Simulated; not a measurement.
A starting guess for SiMo:

```
CELL_PARAMETERS angstrom
      3.98976     0.00000     0.00000
     -1.99488     3.45523     0.00000
      0.00000     0.00000     5.56074
ATOMIC_POSITIONS crystal
  Mo 0.00000 0.00000 0.00000
  Mo 0.00000 0.00000 0.50000
  Si 0.33333 0.66667 0.25000
  Si 0.66667 0.33333 0.75000
```

**Question.** What pressure does PBE in a plane-wave PAW code find here?

**Answer.** -16.1 GPa.

**Question.** Cell and atoms are relaxed under the start's symmetry. What changes?

**Answer.** The volume shrinks by 22.1 % and the energy changes by -674 meV/atom; space group P6_3/mmc. Structure at the end of this first relaxation, on a coarse k-mesh:
```
CELL_PARAMETERS angstrom
      3.13813     0.00000     0.00000
     -1.56907     2.71770     0.00000
      0.00000     0.00000     7.00231
ATOMIC_POSITIONS crystal
  Mo 0.00000 0.00000 0.00000
  Mo 0.00000 0.00000 0.50000
  Si 0.33333 0.66667 0.25000
  Si 0.66667 0.33333 0.75000
```

A made-up cell: these elements were put on the sites of a structure type; neither database checked (COD, Materials Project) lists it. Whether it is the stable phase at ambient conditions was not checked. The PBE relaxation kept the symmetry of its start; whether a distortion lowers the energy is not shown. No spin polarisation was allowed.

Potentials: the later of the program's two PAW sets.
